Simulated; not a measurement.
Energies of structures of Si$_{2}$Ni at several levels, each column relative to the first row (Fm-3m, cF12, AFLOW prototype AB2_cF12_225_a_c (C1, as in CaF2)), in eV/atom. Geometries are relaxed with r2SCAN (plane waves to 500 eV, PAW, scalar-relativistic) unless a column says relaxed; all runs are the program, PAW (cutoffs: PBE, relaxed 420 eV). Columns compare only within themselves.

| structure | r2SCAN | PBE, relaxed |
|---|---|---|
| Fm-3m, cF12, AFLOW prototype AB2_cF12_225_a_c (C1, as in CaF2) | 0.00 | 0.00 |
| P6/mmm, hP6, AFLOW prototype A2B_hP6_191_h_e (C_h, as in Cu2Te) | +0.46 | (withheld) |
| Fd-3m, cF48, AFLOW prototype AB2_cF48_227_c_e (as in Ti2C) | +0.62 | (withheld) |
| Fd-3m, cF24, AFLOW prototype A2B_cF24_227_c_a (C9, as in SiO2) | +1.06 | (withheld) |

Complete the blanks.


- P6/mmm, hP6, AFLOW prototype A2B_hP6_191_h_e (C_h, as in Cu2Te), PBE, relaxed: +0.42
- Fd-3m, cF48, AFLOW prototype AB2_cF48_227_c_e (as in Ti2C), PBE, relaxed: +0.50
- Fd-3m, cF24, AFLOW prototype A2B_cF24_227_c_a (C9, as in SiO2), PBE, relaxed: +0.99

At PBE, relaxed the lowest of those computed is still Fm-3m, cF12, AFLOW prototype AB2_cF12_225_a_c (C1, as in CaF2). Against r2SCAN, PBE moves these energy differences by -0.12 to -0.05 eV/atom and the volumes by +1.5 % to +3.6 %.

Each run could gain symmetry but not lose that of its start, so entries can be saddle points. The first row, of the CaF2 type, is the known structure of NiSi$_{2}$. The others are generated cells (placed on structure types, drawn at random, substituted or restacked) that were not matched to a known phase here. Energies are at zero temperature and pressure, without zero-point motion. No spin polarisation in the result. A magnetic state may lie lower.
